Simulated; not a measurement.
Input:

Input:
```yaml
crystal:
  lattice:
    - [3.5212425204, 0.0, 0.0]
    - [-1.7606212602, 3.0494854755, 0.0]
    - [0.0, 0.0, 39.0]
  periodic: [true, true, false]
  atoms:
    - { symbol: Te, position: [0.3333333333, 0.6666666667, 0.4212980028] }
    - { symbol: Ta, position: [0.6666666667, 0.3333333333, 0.4733149371] }
    - { symbol: N, position: [0.0, 0.0, 0.5] }
    - { symbol: Ta, position: [0.3333333333, 0.6666666667, 0.5266850629] }
    - { symbol: Te, position: [0.6666666667, 0.3333333333, 0.5787019972] }
kpoints:
  mp_grid: { grid: [24, 24, 1] }
basis: { xc_grid: 2 }
hamiltonian:
  xc: pbe
  pseudopotentials: { kind: paw }
scf:
  occupations: { method: gaussian, width: 0.05 }
relax:
  f_tol: 0.005
  max_steps: 150
output:
  eigenvalues: true
  stress: true
  write_potential: true
  volumetric_format: []
```

Output (shortened):

```
WARN output.stress: scf.convergence.dr2_threshold = 2.5e-8 eV (the default of a walk held to its f_tol) is looser than the 5e-10 eV advised for a printed …
Pseudopotential: Te, paw, valence charge 16
Pseudopotential: Ta, paw, valence charge 13
Pseudopotential: N, paw, valence charge 5
Functional definition: PBE
Crystal: 5 atoms, lattice volume = 418.781 Å³
Basis set: ecut = 420 eV, 8117 PW (Γ), exchange–correlation on 48×48×540 points (8 copies of the dense FFT grid, shifted against one another)
Bands: 38, of which v1, the nominal top of the filled ones, is band 32 counted from 1 (31 counted from 0)
Symmetry: 12 space group operations
Space group: P-3m1 (ITA 164), of the structure as read, at distance tolerance 7.5e-5 Å
k-points: 61 of 576
SCF iter   1: F=—  HF=-34210.864963 eV  |F-HF|=—  |Δ(HF+E_count)|=         —  Δρ=3.62e-3  dr2=7.17e-2  ethr=1.77e-3  ⟨swp⟩=13.7  Hψ=14650  notcnv=0  defer=2
preconditioner: auto → LDOS
SCF iter   2: F=—  HF=-34210.877304 eV  |F-HF|=—  |Δ(HF+E_count)|=   1.23e-2  Δρ=4.01e-3  dr2=9.59e-2  ethr=1.14e-4  ⟨swp⟩=4.9  Hψ=7023  notcnv=0  defer=96
SCF iter   3: F=—  HF=-34210.858857 eV  |F-HF|=—  |Δ(HF+E_count)|=   1.84e-2  Δρ=1.43e-3  dr2=1.02e-2  ethr=1.14e-4  ⟨swp⟩=3.7  Hψ=4436  notcnv=0  defer=96
SCF iter   4: F=—  HF=-34210.856864 eV  |F-HF|=—  |Δ(HF+E_count)|=   1.99e-3  Δρ=1.54e-4  dr2=1.96e-4  ethr=1.61e-5  ⟨swp⟩=3.0  Hψ=4174  notcnv=0  defer=94
SCF iter   5: F=—  HF=-34210.856833 eV  |F-HF|=—  |Δ(HF+E_count)|=   3.11e-5  Δρ=9.33e-5  dr2=5.32e-5  ethr=3.11e-7  ⟨swp⟩=4.1  Hψ=5722  notcnv=0  defer=94
SCF iter   6: F=—  HF=-34210.856827 eV  |F-HF|=—  |Δ(HF+E_count)|=   5.83e-6  Δρ=2.08e-5  dr2=3.22e-6  ethr=8.44e-8  ⟨swp⟩=3.5  Hψ=4835  notcnv=0  defer=94
SCF iter   7: F=-34210.856829 eV  HF=-34210.856828 eV  |F-HF|=5.77e-7  |Δ(HF+E_count)|=   1.16e-6  Δρ=6.69e-6  dr2=1.03e-7  ethr=9.92e-10  ⟨swp⟩=29.2  Hψ=28579  notcnv=0
SCF 1 converged in 7 iterations: F = -34210.856829 eV  dr2 = 1.03e-7
  Residual-converged pass: ⟨swp⟩=1.0  Hψ=2564  notcnv=0  max |occ|·‖R‖ = 7.1e-9 eV (tolerance 1.0e-8 eV)  dr2=1.03e-7  dr2_onsite=5.20e-9  max |Δocc| = 1.3e-10
relax step   1: F+E_penalty+E_count = -34210.85682852 eV  Δ(F+E_penalty+E_count) = +0.000e0 eV  max|allowed force component| = 3.163e-1 eV/Å  Δτ_max = 0.0000 Å  (7 SCF iters, dr2 threshold 6.25e-7 eV, accepted)
Crystal: 5 atoms, lattice volume = 418.781 Å³
iter 1 solved again at ethr=4.42e-4 eV; its pass at ethr=3.10e-3 eV (dr2=2.78e-1 eV) is discarded
SCF iter   1: F=—  HF=-34210.798831 eV  |F-HF|=—  |Δ(HF+E_count)|=         —  Δρ=4.95e-3  dr2=2.88e-1  ethr=4.42e-4  ⟨swp⟩=2.0  Hψ=10664  notcnv=0  defer=89
preconditioner: auto → LDOS
SCF iter   2: F=—  HF=-34210.777717 eV  |F-HF|=—  |Δ(HF+E_count)|=   2.11e-2  Δρ=2.03e-3  dr2=7.44e-2  ethr=4.42e-4  ⟨swp⟩=4.5  Hψ=4072  notcnv=0  defer=89
SCF iter   3: F=—  HF=-34210.770618 eV  |F-HF|=—  |Δ(HF+E_count)|=   7.10e-3  Δρ=9.16e-4  dr2=9.70e-3  ethr=1.18e-4  ⟨swp⟩=3.3  Hψ=4713  notcnv=0  defer=95
SCF iter   4: F=—  HF=-34210.769201 eV  |F-HF|=—  |Δ(HF+E_count)|=   1.42e-3  Δρ=1.39e-4  dr2=1.36e-4  ethr=1.54e-5  ⟨swp⟩=3.8  Hψ=5064  notcnv=0  defer=95
SCF iter   5: F=—  HF=-34210.769196 eV  |F-HF|=—  |Δ(HF+E_count)|=   4.64e-6  Δρ=3.21e-5  dr2=8.91e-6  ethr=2.16e-7  ⟨swp⟩=3.8  Hψ=5438  notcnv=0  defer=95
SCF iter   6: F=-34210.769201 eV  HF=-34210.769201 eV  |F-HF|=4.25e-7  |Δ(HF+E_count)|=   4.15e-6  Δρ=5.57e-6  dr2=9.08e-8  ethr=9.93e-9  ⟨swp⟩=31.0  Hψ=30576  notcnv=0
SCF 2 converged in 6 iterations: F = -34210.769201 eV  dr2 = 9.08e-8
  Residual-converged pass: ⟨swp⟩=1.0  Hψ=2567  notcnv=0  max |occ|·‖R‖ = 7.1e-9 eV (tolerance 1.0e-8 eV)  dr2=9.08e-8  dr2_onsite=3.17e-9  max |Δocc| = 3.9e-10
relax step   2: F+E_penalty+E_count = -34210.76920098 eV  Δ(F+E_penalty+E_count) = +8.763e-2 eV  max|allowed force component| = 8.677e-1 eV/Å  Δτ_max = 0.1598 Å  (6 SCF iters, dr2 threshold 6.25e-6 eV, rejected (line search))
Crystal: 5 atoms, lattice volume = 418.781 Å³
SCF iter   1: F=—  HF=-34210.893285 eV  |F-HF|=—  |Δ(HF+E_count)|=         —  Δρ=3.47e-3  dr2=1.52e-1  ethr=2.22e-3  ⟨swp⟩=4.8  Hψ=6022  notcnv=0  defer=29
preconditioner: auto → LDOS
SCF iter   2: F=—  HF=-34210.883574 eV  |F-HF|=—  |Δ(HF+E_count)|=   9.71e-3  Δρ=1.65e-3  dr2=6.99e-2  ethr=2.42e-4  ⟨swp⟩=4.8  Hψ=4546  notcnv=0  defer=92
SCF iter   3: F=—  HF=-34210.877309 eV  |F-HF|=—  |Δ(HF+E_count)|=   6.27e-3  Δρ=6.96e-4  dr2=6.97e-3  ethr=1.11e-4  ⟨swp⟩=3.1  Hψ=3987  notcnv=0  defer=92
SCF iter   4: F=—  HF=-34210.876300 eV  |F-HF|=—  |Δ(HF+E_count)|=   1.01e-3  Δρ=2.34e-4  dr2=2.63e-4  ethr=1.11e-5  ⟨swp⟩=3.7  Hψ=4252  notcnv=0  defer=92
SCF iter   5: F=—  HF=-34210.876228 eV  |F-HF|=—  |Δ(HF+E_count)|=   7.22e-5  Δρ=4.30e-5  dr2=8.32e-6  ethr=4.18e-7  ⟨swp⟩=4.0  Hψ=4949  notcnv=0  defer=92
SCF iter   6: F=—  HF=-34210.876267 eV  |F-HF|=—  |Δ(HF+E_count)|=   3.88e-5  Δρ=1.47e-5  dr2=7.28e-7  ethr=1.32e-8  ⟨swp⟩=3.5  Hψ=5241  notcnv=0  defer=92
iter 7 did not close the SCF: its close was put off until two iterations running show no level that it waits for move by more than its bar …
SCF iter   7: F=-34210.876268 eV  HF=-34210.876268 eV  |F-HF|=3.89e-7  |Δ(HF+E_count)|=   1.17e-6  Δρ=4.64e-6  dr2=5.59e-8  ethr=1.59e-10  ⟨swp⟩=28.7  Hψ=28302  notcnv=0
iter 8 did not close the SCF: its close was put off until two iterations running show no level that it waits for move by more than its bar …
SCF iter   8: F=-34210.876268 eV  HF=-34210.876268 eV  |F-HF|=6.56e-8  |Δ(HF+E_count)|=   3.37e-7  Δρ=1.30e-6  dr2=4.31e-9  ethr=8.87e-11  ⟨swp⟩=12.0  Hψ=19262  notcnv=0
SCF iter   9: F=-34210.876268 eV  HF=-34210.876268 eV  |F-HF|=7.33e-9  |Δ(HF+E_count)|=   5.92e-8  Δρ=2.08e-7  dr2=1.59e-10  ethr=6.84e-12  ⟨swp⟩=10.5  Hψ=17898  notcnv=0
SCF 3 converged in 9 iterations: F = -34210.876268 eV  dr2 = 1.59e-10
relax step   3: F+E_penalty+E_count = -34210.87626832 eV  Δ(F+E_penalty+E_count) = -1.944e-2 eV  max|allowed force component| = 8.129e-3 eV/Å  Δτ_max = 0.0477 Å  (9 SCF iters, accepted)
Crystal: 5 atoms, lattice volume = 418.781 Å³
SCF iter   1: F=—  HF=-34210.876271 eV  |F-HF|=—  |Δ(HF+E_count)|=         —  Δρ=8.13e-6  dr2=3.38e-7  ethr=1.27e-8  ⟨swp⟩=2.2  Hψ=4018  notcnv=0
preconditioner: auto → LDOS
SCF iter   2: F=—  HF=-34210.876271 eV  |F-HF|=—  |Δ(HF+E_count)|=   2.92e-7  Δρ=6.82e-6  dr2=3.59e-7  ethr=5.37e-10  ⟨swp⟩=4.8  Hψ=6450  notcnv=0
SCF iter   3: F=—  HF=-34210.876271 eV  |F-HF|=—  |Δ(HF+E_count)|=   6.10e-8  Δρ=3.38e-6  dr2=5.94e-8  ethr=5.37e-10  ⟨swp⟩=3.6  Hψ=4458  notcnv=0
SCF iter   4: F=-34210.876271 eV  HF=-34210.876271 eV  |F-HF|=1.12e-9  |Δ(HF+E_count)|=  5.17e-10  Δρ=5.35e-7  dr2=2.37e-9  ethr=3.97e-11  ⟨swp⟩=18.3  Hψ=22327  notcnv=0
SCF 4 converged in 4 iterations: F = -34210.876271 eV  dr2 = 2.37e-9
relax step   4: F+E_penalty+E_count = -34210.87627134 eV  Δ(F+E_penalty+E_count) = -3.023e-6 eV  max|allowed force component| = 3.103e-3 eV/Å  Δτ_max = 0.0002 Å  (4 SCF iters, accepted)
WARN: The output density's exchange-correlation potential varies sharply where the density is thin …
the relaxation is at rest under the 12 symmetry operations that the run kept from its start: a minimum is not shown …
SCF converged after 4 iterations
Stability not checked: this state was not tested for a lower state beside it, because too few of the mixer's solves of this state at the end of the SCF gave a …
Free energy (F): -34210.876271 eV
Harris-Foulkes:  -34210.876271 eV  (|F-HF|=1.12e-9)
Internal energy: -34210.874402 eV  (E = F + TS)
E sigma→0 (E₀):  -34210.875337 eV
Entropy (-TS):   -0.001869 eV (-0.374 meV/atom)
Fermi energy:    -4.063374 eV
--- Per-component energies (eV) ---
  E_band       = -1857.478613
  E_kinetic    = 1223.239738
  E_local      = -240780.348571  (includes V_loc(G=0)·N_el)
  E_nonlocal   = -546.357550
  E_hartree    = 119972.406862
  E_xc         = -746.058554
  E_vxc        = -693.499585  (∫ρ·V_xc dr)
  E_paw        = -26245.156014  (= ΣΔE_a)
  E_vpaw       = -1005.323726  (= ΣTr[D̂ρ^β])
  E_aug_tail   = -0.000013  (compensation charges beyond the density's cutoff)
  E_ewald      = 112911.399700
  E_smearing   = -0.001869  (= −TS)
  E_closure    = 0.000000  (closes the sum)
  Σ components = -34210.876271   (vs F -34210.876271, Δ=0.00e0)
  [band-id]    e_kinetic+e_local+e_nonlocal+2·e_hartree+e_vxc+e_vpaw+e_augmentation_tail = -1857.475983   (vs E_band -1857.478613, Δ=2.63e-3)
--- Forces (eV/Å), atoms counted from 1 ---
  atom   1  Te     0.00000000     0.00000000     0.00132197
  atom   2  Ta     0.00000000     0.00000000    -0.00310260
  atom   3  N      0.00000000     0.00000000     0.00000000
  atom   4  Ta     0.00000000     0.00000000     0.00310260
  atom   5  Te     0.00000000     0.00000000    -0.00132197
  max |Σ_I F_I| component: 9.25e-18 eV/Å
--- 2D stress c σ (N/m, compression-positive) ---
       -3.837509       0.000000       0.000000
        0.000000      -3.837509       0.000000
        0.000000       0.000000       0.000000
  P = ½ c Tr σ = -3.8375 N/m
--- Band table (eV; the first three rows and the last of 61) ---
  k-point 0: bands = ["-72.9762", "-72.9046", "-41.1096", "-41.1096", "-41.1094", "-41.1094", "-41.0723", "-41.0723", "-41.0720", "-41.0720", "-41.0647", "-41.0647", "-39.7518", "-39.5002", "-39.5002", "-39.3212", "-39.3212", "-39.2127", "-20.6883", …
  k-point 1: bands = ["-72.9758", "-72.9047", "-41.1097", "-41.1095", "-41.1093", "-41.1091", "-41.0725", "-41.0724", "-41.0723", "-41.0721", "-41.0646", "-41.0645", "-39.7511", "-39.5060", "-39.5021", "-39.3225", "-39.3206", "-39.2112", "-20.6756", …
  k-point 2: bands = ["-72.9747", "-72.9052", "-41.1098", "-41.1097", "-41.1082", "-41.1080", "-41.0731", "-41.0731", "-41.0726", "-41.0723", "-41.0641", "-41.0640", "-39.7491", "-39.5223", "-39.5077", "-39.3262", "-39.3191", "-39.2071", "-20.6387", …
  k-point 60: bands = ["-72.9333", "-72.9333", "-41.1044", "-41.1044", "-41.0969", "-41.0965", "-41.0823", "-41.0811", "-41.0793", "-41.0793", "-41.0547", "-41.0547", "-39.7247", "-39.7164", "-39.7164", "-39.3594", "-39.2462", "-39.2462", "-20.0239", …
--- Relaxed structure (4 steps of the walk, 3 accepted, 0 SCFs on fresh bases) ---
  F+E_penalty+E_count = -34210.87627134 eV   max|allowed force component| = 3.103e-3 eV/Å
  cell:  # Å, volume = 418.7811 Å³
    - [3.521242520369779, 0.0, 0.0]
    - [-1.7606212601848894, 3.0494854755261724, 0.0]
    - [0.0, 0.0, 39.0]
  atoms:
    - { symbol: Te, position: [0.3333333333333333, 0.6666666666666666, 0.42252687719343457] }
    - { symbol: Ta, position: [0.6666666666666665, 0.3333333333333333, 0.4738628285052643] }
    - { symbol: N, position: [0.0, 0.0, 0.5] }
    - { symbol: Ta, position: [0.3333333333333333, 0.6666666666666666, 0.5261371714947356] }
    - { symbol: Te, position: [0.6666666666666665, 0.3333333333333333, 0.5774731228065655] }
```

Cost: around 3 core-minutes (rough) on shared cores.

This run is a variant of the relaxed cell: strain +2 % along x, +2 % along y, atoms relaxed.

The layer was typed in or built on a layer type; whether it exists free-standing was not checked. The strained cell keeps its size and symmetry.

Potentials: the later of the program's two PAW sets.

The program is a plane-wave DFT code.
